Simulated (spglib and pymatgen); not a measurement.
Simulated powder pattern, Cu Kα1, λ = 1.54056 Å (kinematic, ideal powder, no thermal factors, no anomalous dispersion; the 14 strongest lines at most, above 1 %, up to 2θ = 90°):

| 2θ (°) | I/Imax (%) |
|---|---|
| 17.24 | 39 |
| 24.50 | 97 |
| 31.29 | 100 |
| 34.89 | 16 |
| 34.90 | 64 |
| 35.95 | 98 |
| 36.01 | 17 |
| 39.14 | 28 |
| 43.97 | 16 |
| 46.77 | 32 |
| 53.44 | 26 |
| 57.25 | 18 |
| 57.33 | 20 |
| 57.35 | 37 |

Q: Pick the candidate that matches the pattern.
A) Ta2N, P-31m (No. 162), a = b = 5.2966 Å, c = 4.9392 Å, α = β = 90.00°, γ = 120.00°
B) TaC, Fm-3m (No. 225), a = b = c = 4.4678 Å, α = β = γ = 90.00°
C) ZrN, Fm-3m (No. 225), a = b = c = 4.5885 Å, α = β = γ = 90.00°
D) Ta3N5, Cmcm (No. 63), a = 3.8811 Å, b = 10.2770 Å, c = 10.3095 Å, α = β = γ = 90.00°

A: D, Ta3N5, Cmcm (No. 63), a = 3.8811 Å, b = 10.2770 Å, c = 10.3095 Å, α = β = γ = 90.00°

Other candidates: Ta2N, DFT-relaxed, Materials Project mp-1079438; ZrN, DFT-relaxed, Materials Project mp-1352; TaC, DFT-relaxed, Materials Project mp-1086.

Structure: Materials Project mp-27488, relaxed with DFT. Worked out with spglib and pymatgen to 0.01 Å.
